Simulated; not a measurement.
Input file for the unnamed code:

Unnamed-code input:
```yaml
crystal:
  lattice:
    - [2.955004, 0.0, 0.0]
    - [0.0, 2.955004, 0.0]
    - [0.0, 0.0, 2.955004]
  atoms:
    - { symbol: Al, position: [0.0, 0.0, 0.0], spin: 0.0 }
    - { symbol: Ni, position: [0.5, 0.5, 0.5], spin: 2.0 }
kpoints:
  mp_grid: { grid: [11, 11, 11] }
basis: { xc_grid: 2 }
hamiltonian:
  xc: pbe
  pseudopotentials: { kind: paw }
magnetization: { spin_polarized: true }
scf:
  occupations: { method: gaussian, width: 0.1 }
relax:
  f_tol: 0.02
  max_steps: 150
  cell: {}
output: { eigenvalues: true, populations: true }
```

Output (shortened):

```
Relaxation: its limit of steps is 150 (relax.max_steps)
Pseudopotentials: kind: paw
Pseudopotential: Al, paw, valence charge 3
Pseudopotential: Ni, paw, valence charge 18
Functional definition: PBE
Crystal: 2 atoms, lattice volume = 25.803 Å³
Basis set: ecut = 420 eV, 485 PW (Γ), exchange–correlation on 40×40×40 points (8 copies of the dense FFT grid, shifted against one another)
Bands: 16, of which v1, the nominal top of the filled ones, is band 11 counted from 1 (10 counted from 0)
Symmetry: 48 space group operations
Space group: Pm-3m (ITA 221), of the structure as read, at distance tolerance 3.0e-5 Å
k-points: 56 of 1331
Initial density: superposition of atomic densities (chi_scale 0.1, normalization cell)
Starting moments: Σ|m| = 2 μB on 1 of 2 sites
Initial wavefunctions: pseudopotential atomic-orbital guess
Eigensolver: davidson
Functional: x = pbe(κ = 0.804, μ = 0.2195149727645171), c = pbe(β = 0.06672455060314922)
Mixer restart at iter 1: flushing history
all-band conjugate gradients solve this SCF's bands
Mixer restart at iter 4: flushing history
WARN: the starting moments were not kept: the SCF closed with an absolute magnetisation of 1.9e-7 μB, where they sum to 2 μB in size (1 site) …
SCF 1 converged in 14 iterations: F = -6378.484727 eV  dr2 = 1.88e-10
relax step   1: F+E_penalty+E_count = -6378.48472744 eV  Δ(F+E_penalty+E_count) = +0.000e0 eV  max|allowed force component| = 0.0 eV/Å  Δτ_max = 0.0000 Å  P = -8.649 GPa  Ω = 25.803 Å³  (14 SCF iters, dr2 threshold 1.00e-7 eV, accepted)
density extrapolation: transplant  |δρ|_rms = 1.936e-1 e/Å³  SAD shift = 5.146e-2 e/Å³
Crystal: 2 atoms, lattice volume = 24.693 Å³
Basis set: ecut = 420 eV, 461 PW (Γ), exchange–correlation on 40×40×40 points (8 copies of the dense FFT grid, shifted against one another)
Initial density: handed on by an earlier stage of this run
Starting moments: Σ|m| = 2 μB on 1 of 2 sites; this step starts from the density that it was given
Initial wavefunctions: those handed on with the density
the starting moments were not kept: the SCF closed with an absolute magnetisation of 1.3e-6 μB, where they sum to 2 μB in size (1 site) …
SCF 2 converged in 9 iterations: F = -6378.525587 eV  dr2 = 1.50e-11
relax step   2: F+E_penalty+E_count = -6378.52558723 eV  Δ(F+E_penalty+E_count) = -4.086e-2 eV  max|allowed force component| = 0.0 eV/Å  Δτ_max = 0.0000 Å  P = -2.788 GPa  Ω = 24.693 Å³  energy of the carried Pulay correction = +3.981e-4 eV  (9 SCF iters, dr2 …
density extrapolation: transplant  |δρ|_rms = 1.972e-1 e/Å³  SAD shift = 2.411e-2 e/Å³
Crystal: 2 atoms, lattice volume = 24.197 Å³
the starting moments were not kept: the SCF closed with an absolute magnetisation of 1.1e-6 μB, where they sum to 2 μB in size (1 site) …
SCF 3 converged in 9 iterations: F = -6378.529665 eV  dr2 = 2.53e-9
relax step   3: F+E_penalty+E_count = -6378.52966465 eV  Δ(F+E_penalty+E_count) = -4.077e-3 eV  max|allowed force component| = 0.0 eV/Å  Δτ_max = 0.0000 Å  P = +0.325 GPa  Ω = 24.197 Å³  energy of the carried Pulay correction = +5.814e-4 eV  (9 SCF iters, dr2 …
density extrapolation: transplant  |δρ|_rms = 1.989e-1 e/Å³  SAD shift = 2.504e-3 e/Å³
Crystal: 2 atoms, lattice volume = 24.248 Å³
the starting moments were not kept: the SCF closed with an absolute magnetisation of 1.2e-6 μB, where they sum to 2 μB in size (1 site) …
SCF 4 converged in 7 iterations: F = -6378.529695 eV  dr2 = 5.14e-8
relax step   4: F+E_penalty+E_count = -6378.52969529 eV  Δ(F+E_penalty+E_count) = -3.064e-5 eV  max|allowed force component| = 0.0 eV/Å  Δτ_max = 0.0000 Å  P = -0.012 GPa  Ω = 24.248 Å³  energy of the carried Pulay correction = +5.625e-4 eV  (7 SCF iters, dr2 …
Crystal: 2 atoms, lattice volume = 24.248 Å³
Initial wavefunctions: pseudopotential atomic-orbital guess (no wavefunctions were taken with the density)
the starting moments were not kept: the SCF closed with an absolute magnetisation of 2.8e-9 μB, where they sum to 2 μB in size (1 site) …
SCF 5 converged in 9 iterations: F = -6378.529168 eV  dr2 = 4.10e-15
relax step   5: F+E_penalty+E_count = -6378.52916849 eV  Δ(F+E_penalty+E_count) = +5.268e-4 eV  max|allowed force component| = 0.0 eV/Å  Δτ_max = 0.0000 Å  P = -0.013 GPa  Ω = 24.248 Å³  stress off target by 1.34e-2 GPa  SCF on the basis re-selected at this …
the relaxation's final electronic state is not compared with the one that a single-point calculation of its input finds at the relaxed geometry …
SCF converged after 9 iterations
Magnetization: 0.0000 μB (10.5000 up, 10.5000 down)
Absolute magnetization: 0.0000 μB (∫|ρ↑−ρ↓|, with the PAW one-centre terms)
Spin contamination: 0.0000 ħ² per cell (⟨S²⟩ above its minimum at these occupations)
Per-site moments (μB) at R_I (Å): [(-3.69494978436533e-12, 1.033984879764336), (2.0296359050629942e-9, 1.033984879764336)]
Free energy (F): -6378.529168 eV
Harris-Foulkes:  -6378.529168 eV  (|F-HF|=0.00e0)
Internal energy: -6378.523437 eV  (E = F + TS)
E sigma→0 (E₀):  -6378.526303 eV
Entropy (-TS):   -0.005732 eV (-2.866 meV/atom)
Fermi energy:    13.748043 eV
--- Per-component energies (eV) ---
  E_band       = -340.181135
  E_kinetic    = 310.574952
  E_local      = -4466.533506  (includes V_loc(G=0)·N_el)
  E_nonlocal   = 647.904074
  E_hartree    = 1921.763239
  E_xc         = -126.042475
  E_vxc        = -140.316614  (∫ρ·V_xc dr)
  E_paw        = -2100.515462  (= ΣΔE_a)
  E_vpaw       = -535.337005  (= ΣTr[D̂ρ^β])
  E_aug_tail   = 0.000492  (compensation charges beyond the density's cutoff)
  E_ewald      = -2565.674749
  E_smearing   = -0.005732  (= −TS)
  E_closure    = 0.000000  (closes the sum)
  Σ components = -6378.529168   (vs F -6378.529168, Δ=0.00e0)
--- Forces (eV/Å), atoms counted from 1 ---
  atom   1  Al     0.00000000     0.00000000     0.00000000
  atom   2  Ni     0.00000000     0.00000000     0.00000000
  max |Σ_I F_I| component: 0.0 eV/Å
--- Stress (GPa, compression-positive) ---
       -0.013424       0.000000       0.000000
        0.000000      -0.013424       0.000000
        0.000000       0.000000      -0.013424
  P = ⅓ Tr σ = -0.0134 GPa (-0.134 kbar)
  The stress holds the Pulay correction. Without it, at fixed plane waves, as pw.x and ABINIT print it: P = -0.0758 GPa
  The stress includes an estimate of the error left by incomplete SCF convergence (largest component  0.0000 GPa …
--- Band table (eV; the first three rows and the last of 112) ---
  k-point 0 ↑: bands = ["-89.5175", "-49.9200", "-49.9200", "-49.9200", "2.6864", "10.5880", "10.5880", "12.2550", "12.2550", "12.2550", "19.1685", "19.1685", "19.1685", "21.7917", "21.7917", "27.2099"]
  k-point 1 ↑: bands = ["-89.5174", "-49.9217", "-49.9198", "-49.9198", "2.8371", "10.5735", "10.6232", "12.1903", "12.1903", "12.2619", "17.7824", "19.3670", "19.3670", "21.8010", "23.0080", "27.7574"]
  k-point 2 ↑: bands = ["-89.5171", "-49.9263", "-49.9195", "-49.9195", "3.2856", "10.4619", "10.7193", "12.0263", "12.0263", "12.2805", "15.7916", "19.9338", "19.9338", "21.8277", "24.4337", "29.4944"]
  k-point 55 ↓: bands = ["-89.5137", "-49.9373", "-49.9373", "-49.9373", "9.6036", "9.7627", "9.7627", "12.7127", "12.7127", "14.7988", "15.6957", "15.6957", "17.2240", "18.4202", "18.4202", "19.1200"]
  band table: 16 of 16 bands, residual norms ≤ 1.0e-3 eV
--- Relaxed structure (4 steps of the walk, 4 accepted, 1 SCFs on fresh bases) ---
  F+E_penalty+E_count = -6378.52916849 eV   max|allowed force component| = 0.0 eV/Å   (the final SCF, on the basis selected at the relaxed cell)
to start a new deck from the relaxed geometry:
  cell:  # Å, volume = 24.2482 Å³
    - [2.894407023854265, 0.0, 0.0]
    - [0.0, 2.894407023854265, 0.0]
    - [0.0, 0.0, 2.894407023854265]
  atoms:
    - { symbol: Al, position: [0.0, 0.0, 0.0] }
    - { symbol: Ni, position: [0.5, 0.5, 0.5] }
--- Löwdin populations: 2 sites ---
  site symbol       q [e]    m [muB]
     0     Al      3.3047     0.0000
     1     Ni     17.5176     0.0000
  spilling = 0.008457 (of n_electrons = 21.000000)
```

Cost: about 22 core-seconds (a rough figure) on shared cores.

The cell was relaxed with PBE under the symmetry of its start. The workflow began spin-polarised and lost its moments.

Potentials: the later of the program's two PAW sets.

The unnamed code is a plane-wave DFT program.
